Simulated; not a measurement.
The cell whose phonons are given is a generated cell of Nb: the first start was made by placing the elements on the sites of a structure type, and the end was not matched to a known phase here, so it may be hypothetical. Known forms of Nb include space group No. 229.

Phonons of a relaxed structure of Nb by density-functional perturbation theory (low response-accuracy setting, no LO–TO term) at Γ and zone-boundary points with q components 0 or ½ of the primitive reciprocal vectors. The numbers are results of PBE (plane waves to 420 eV, PAW, scalar-relativistic), not measurements. Γ-centred k-mesh 20×20×20, Fermi–Dirac smearing 0.05 eV. The values are rounded to 5 cm⁻¹; in metals and narrow-gap cells they move by 10 % and more with mesh and smearing.

```
Nb
1.0
   -2.59800     2.59800     1.42092
    2.59800    -2.59800     1.42092
    2.59800     2.59800    -1.42092
Nb
2
Direct
  0.75000   0.25000   0.50000
  0.00000   0.00000   0.00000
```

Space group I4₁/amd (No. 141), AFLOW prototype A_tI4_141_a (A5, as in Sn).

```tsv
q	wavenumbers (cm⁻¹; i marks imaginary)
Γ	0 (×3), 130, 230 (×2)
N (½, 0, 0)	45, 130, 155, 200, 210, 245
X (½, ½, 0)	50 (×2), 150 (×2), 160 (×2)
M (½, ½, ½)	115i (×2), 75 (×2), 230 (×2)
```

**Question.** What do these wavenumbers say about the structure?

**Answer.** It is dynamically unstable: imaginary modes at M (½, ½, ½) (115i cm⁻¹).

No spin polarisation in the result.
